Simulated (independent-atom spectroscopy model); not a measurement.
Simulated microprobe data: single-scattering Monte Carlo (8000 tracks, Dirac elastic cross sections, Joy-Luo stopping), k-ratios against notional pure-element standards, absorption on the way out, no fluorescence or Coster-Kronig feeding. H to Be give no line.

Task: At 25 keV and take-off angle 52.5° a compound of density 3.477 g/cm³ gives the k-ratios Cs Lα 0.394, Mn Kα 0.163, Cl Kα 0.308. It holds only these elements. What is its simplest formula?

Result: The composition follows by iterating the matrix correction: CsMnCl₃, with mass fractions Cs 45.2 %, Mn 18.7 %, Cl 36.2 %. The matrix corrections, mass fraction over k-ratio, are Cs 1.15, Mn 1.15, Cl 1.17; the escaping fractions of the generated X-rays are Cs 0.83, Mn 0.83, Cl 0.70.

Run: 1.3 s of CPU time on 1 thread of Intel(R) Xeon(R) Processor @ 2.60GHz (shared host), peak memory 0.87 GiB. The time includes the standards where they had not yet been cached.
